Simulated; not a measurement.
**KTaO2: balancing the decomposition**

All numbers below come from DFT PBE, scalar-relativistic, plane waves, PAW. All cells share a 420 eV cutoff and Γ-centred k meshes spaced at most about 0.3 Å⁻¹ (about 0.25 or finer for metals, 2π included). No spin polarisation.

Formation energies are uncorrected and refer to the elements' standard structures at the same level (O₂ as a molecule).

These are static total energies at zero pressure. These runs have no spin–orbit coupling, which can matter for Ta.

A trial structure of KTaO2 (reached from: NaCoO2 type (P6_3/mmc); relaxed: space group P6_3/mmc (No. 194), a = 3.031 Å, c = 13.043 Å) has a formation energy of -1.803 eV/atom. At its composition the lowest mixture among the elements and 16 reference phases computed alike (known compounds that weren't computed, and may change it: Ta2O, Ta3O8) consists of these:

```json
{"phase": "K (solid)", "source": "element", "ΔE_f (eV/atom)": "-0.001"}
{"phase": "Ta (solid)", "source": "element", "ΔE_f (eV/atom)": "-0.001"}
{"phase": "KTaO3 (Pm-3m)", "source": "COD", "ΔE_f (eV/atom)": "-2.658"}
```

The lowest database cells of K (-0.001) and Ta (-0.001) lie slightly below the reference, hence the non-zero entries.

Q: Write the balanced decomposition and find its energy per atom, per formula unit and per mole of formula units.

A: Balancing K, Ta and O gives 3 KTaO2 → K + Ta + 2 KTaO3. The left side holds 12 atoms, and the products take 1/12 (K), 1/12 (Ta) and 10/12 (KTaO3) of them. The mixture therefore lies at 1/12 × (-0.001) + 1/12 × (-0.001) + 10/12 × (-2.658) = -2.215 eV/atom. The reaction energy is -2.215 − (-1.803) = -0.412 eV/atom. Times 4 atoms that is -1.648 eV per KTaO2, and times 96.485 it is -159 kJ per mole of KTaO2. Decomposition is downhill, so the trial structure is unstable against this mixture.
